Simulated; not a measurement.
A starting guess for ScOF:

```xyz
12
Lattice="5.0380 0.0000 0.0000 0.0000 5.0661 0.0000 0.0000 0.0000 5.2541" Properties=species:S:1:pos:R:3 pbc="T T T"
Sc     1.3476     1.2232     0.1734
Sc     3.6904     3.7562     5.0807
Sc     1.3476     3.7562     2.4536
Sc     3.6904     1.2232     2.8005
F      0.3595     1.9214     1.9328
F      4.6785     4.4545     3.3213
O      0.3595     4.4545     0.6942
O      4.6785     1.9214     4.5599
F      2.3181     2.4940     3.8563
F      2.7199     5.0270     1.3979
O      2.3181     5.0270     4.0249
O      2.7199     2.4940     1.2292
```

Question: What pressure and largest force component does PBE (plane waves, PAW) find here?

Answer: 1.8 GPa and 1.30 eV/Å.

Question: Cell and atoms are relaxed under the start's symmetry. What changes?

Answer: The volume grows by 2.1 % and the energy changes by -63 meV/atom; space group P2_1. Structure at the end of this first relaxation, on a coarse k-mesh:
```xyz
12
Lattice="5.0794 0.0000 -0.1609 0.0000 5.1173 0.0000 -0.1678 0.0000 5.2727" Properties=species:S:1:pos:R:3 pbc="T T T"
Sc     1.3026     1.1282     0.0355
Sc     3.6089     3.6869     5.0764
Sc     1.3523     3.8190     2.3036
Sc     3.5592     1.2604     2.8082
F      0.2418     1.9512     1.9506
F      4.6698     4.5098     3.1612
O      0.3410     4.5573     0.7346
O      4.5705     1.9987     4.3772
F      2.1142     2.5251     3.8321
F      2.7973     5.0837     1.2797
O      2.2703     5.0862     3.8850
O      2.6412     2.5276     1.2268
```

The start of the workflow was typed in or built on a structure type; neither database checked (COD, Materials Project) lists it. Its standing as an ambient phase is unchecked. Symmetry was held in the PBE relaxation; whether a distortion lowers the energy is not shown. The run is not spin-polarised.

Potentials: the later of the program's two PAW sets.
